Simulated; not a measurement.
BiIO:
Space group P4/nmm, origin choice 1 (No. 129); a = b = 4.0319 Å, c = 10.3605 Å, α = β = γ = 90.00°

```tsv
atom	site	symmetry	x	y	z
Bi	2c	4mm	0.5000	0.0000	0.1194
O	2a	-4m2	0.0000	0.0000	0.0000
I	2c	4mm	0.0000	0.5000	0.3005
```

Relaxed at zero pressure with PBE (plane waves, PAW).

The volume is lowered by 9 % and shape and atoms relax at that volume. What pressure results, and how do the axes share the change?

0.9 GPa; a -0.4 %, b -0.4 %, c -8.3 %; the energy rises by 5 meV/atom.

The gap sampled on the k-mesh is 1.51 eV before. And after?

1.56 eV.

Give the new structure.


Space group P4/nmm, origin choice 1 (No. 129); a = b = 4.017 Å, c = 9.498 Å, α = β = γ = 90.00°

```
atom  site  symmetry       x       y       z
----  ----  --------  ------  ------  ------
Bi      2c       4mm  0.5000  0.0000  0.1304
O       2a      -4m2  0.0000  0.0000  0.0000
I       2c       4mm  0.0000  0.5000  0.3260
```

The phase is kept; no other phase was compared at this pressure.

The workflow started from an entry of the Crystallography Open Database (COD, 295 K). Its standing as an ambient phase is unchecked. Symmetry was held in the PBE relaxation; whether a distortion lowers the energy is not shown. The volume lies over 15 % above that of the usual cell of this phase: another minimum, or an error of the functional. A crystal of weakly bound layers computed without a dispersion correction: the cell and the soft elastic constants depend strongly on that. Spin–orbit coupling is left out wherever it is not named.

Potentials: the later of the program's two PAW sets.
